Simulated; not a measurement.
An input and the part of its output that reports the observables at the nuclei.

The cell is a computed structure from the Materials Project (it need not be an observed phase), taken as it stands.

```yaml
crystal:
  lattice:
    - [7.27433115, 0.0, 0.0]
    - [0.0, 9.97589578, 0.0]
    - [0.0, 0.0, 9.62909052]
  atoms:
    - { symbol: Ba, position: [0.31870965, 0.25, 0.75] }
    - { symbol: Ba, position: [0.18129035, 0.75, 0.75] }
    - { symbol: Ba, position: [0.68129035, 0.75, 0.25] }
    - { symbol: Ba, position: [0.81870965, 0.25, 0.25] }
    - { symbol: Zn, position: [0.25, 0.0, 0.17518674] }
    - { symbol: Zn, position: [0.25, 0.5, 0.32481326] }
    - { symbol: Zn, position: [0.75, 0.0, 0.82481326] }
    - { symbol: Zn, position: [0.75, 0.5, 0.67518674] }
    - { symbol: Cl, position: [0.50375972, 0.46340765, 0.19083626] }
    - { symbol: Cl, position: [0.50375972, 0.03659235, 0.30916374] }
    - { symbol: Cl, position: [0.99624028, 0.53659235, 0.19083626] }
    - { symbol: Cl, position: [0.99624028, 0.96340765, 0.30916374] }
    - { symbol: Cl, position: [0.49624028, 0.53659235, 0.80916374] }
    - { symbol: Cl, position: [0.49624028, 0.96340765, 0.69083626] }
    - { symbol: Cl, position: [0.00375972, 0.46340765, 0.80916374] }
    - { symbol: Cl, position: [0.00375972, 0.03659235, 0.69083626] }
    - { symbol: Cl, position: [0.83474677, 0.68361709, 0.55184] }
    - { symbol: Cl, position: [0.83474677, 0.81638291, 0.94816] }
    - { symbol: Cl, position: [0.66525323, 0.31638291, 0.55184] }
    - { symbol: Cl, position: [0.66525323, 0.18361709, 0.94816] }
    - { symbol: Cl, position: [0.16525323, 0.31638291, 0.44816] }
    - { symbol: Cl, position: [0.16525323, 0.18361709, 0.05184] }
    - { symbol: Cl, position: [0.33474677, 0.68361709, 0.44816] }
    - { symbol: Cl, position: [0.33474677, 0.81638291, 0.05184] }
kpoints:
  mp_grid: { grid: [4, 3, 3] }
scf:
  occupations: { method: fermi_dirac, width: 0.02 }
hamiltonian:
  xc: r2scan
  pseudopotentials: { kind: paw }
output:
  forces: true
  stress: true
  populations: true
  efg:
    quadrupole_moments_barn: { Ba: 0.236, Zn: 0.122, Cl: -0.08112 }
    contact_densities: true
  write_density: true
  write_potential: true
  elf: true
  volumetric_format: npy
```

```sh
dft run input.yaml --threads 1 --pin off --max-ram 2560MiB --backend cpu --events-out ev --progress --plain --runs-dir out
```

Of the output, the block on the nuclei alone is shown; the set-up, the SCF iterations, energies, forces and stress are cut. One atom of each set with nearly equal values is shown.

```
--- PAW observables at the nuclei: V_zz in 10²¹ V/m², potentials from the cell's mean, atoms counted from 1 ---
  atom   1  Ba V_zz =    +1.946036   η = 0.1954   by run symmetry: allowed   C_q = +11.1050 MHz
            electrostatic potential = -9617.052874 V   contact ρ = 2064263.648168 e/Å³
  atom   5  Zn V_zz =    -1.735159   η = 0.3469   by run symmetry: allowed   C_q = -5.1186 MHz
            electrostatic potential = -3939.823295 V   contact ρ = 166438.596612 e/Å³
  atom   9  Cl V_zz =    +9.562732   η = 0.3029   by run symmetry: allowed   C_q = -18.7570 MHz
            electrostatic potential = -1773.646283 V   contact ρ = 24060.167632 e/Å³
  atom  17  Cl V_zz =    +9.660463   η = 0.6038   by run symmetry: allowed   C_q = -18.9487 MHz
            electrostatic potential = -1773.592562 V   contact ρ = 24060.090995 e/Å³
```

The run took 1.7 min of wall time (1.7 min of CPU time) and 2.5 GiB at its peak, on 1 thread of Intel Xeon 6975P-C (Granite Rapids) (x86_64; 16 cores open to the job, memory cap 2.5 GiB, no GPU), a shared host with a load of 0.3 a core.

Without spin–orbit coupling (the program notes it for Ba) the gradients can shift by some per cent, and by up to a factor of two, as the program warns. With these PAW files V_zz is typically within 2 to 3 % of all-electron values, but misses above 10 % occur on Zn.
